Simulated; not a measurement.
## ThP₃ (AuCu3-type structure)

Computed with an electronic-structure code (plane waves, PAW, 420 eV cutoff): PBEsol, scalar-relativistic, no spin polarisation, Γ-centred 8×8×8 mesh, 0.05 eV Gaussian smearing; PAW files: the program's generated set soft_2.

Space group Pm-3m (No. 221). a = 4.149 Å, b = 4.149 Å, c = 4.149 Å, α = 90.00°, β = 90.00°, γ = 90.00°
```
atom  site  symmetry       x       y       z
  Th    1a      m-3m  0.0000  0.0000  0.0000
   P    3c    4/mm.m  0.0000  0.5000  0.5000
```

The cell came from substitution into a structure type; whether the compound takes it is for experiment to say.

The cell above was scaled in volume, its shape and atoms being fixed by the lattice's symmetry. Energies are counted from the cell above.

Cell and atoms are those of this level's equilibrium.

```json
{"V (Å³/atom)": "17.14", "ΔE (meV/atom)": "10.7", "P (GPa)": "5.0"}
{"V (Å³/atom)": "17.50", "ΔE (meV/atom)": "2.5", "P (GPa)": "2.4"}
{"V (Å³/atom)": "17.86", "ΔE (meV/atom)": "0.0", "P (GPa)": "0.0"}
{"V (Å³/atom)": "18.22", "ΔE (meV/atom)": "2.6", "P (GPa)": "-2.2"}
{"V (Å³/atom)": "18.57", "ΔE (meV/atom)": "9.8", "P (GPa)": "-4.2"}
```

What do the points give for the equilibrium volume, the bulk modulus and its pressure derivative (third-order Birch–Murnaghan)?

V0 = 17.85 Å³/atom, B0 = 115 GPa, B0′ = 4.1.

B0·V0 = 114.7 GPa × 17.85 Å³ = 12.78 eV/atom sets the scale: near the minimum ΔE ≈ ½ B0 V0 x², with x = V/V0 − 1, and a pressure of 1.1 GPa squeezes the volume by about 1 %. At the ends of the curve: x = −3.9 % predicts 10.0 meV/atom and the run gives 10.7; x = +4.1 % predicts 10.5 meV/atom and the run gives 9.8. The lopsidedness is anharmonic: atoms resist being pushed together more than being pulled apart.

Spin–orbit coupling, which matters for such heavy elements, is left out. The cell is a metal with an odd number of electrons, and spin polarisation wasn't tried.

Time and hardware: 5 of the runs behind this (PBEsol single point; inputs of 4 atoms) needed 0.78 to 3 s of wall time each (median 0.79 s), on 4 threads of Arm Neoverse V2. Launch command: `dft run input.yaml --threads 4 --pin off --max-ram 4096MiB --backend cpu --events-out ev --progress --plain --runs-dir out`. The hosts were shared with other jobs. The program was a development build.
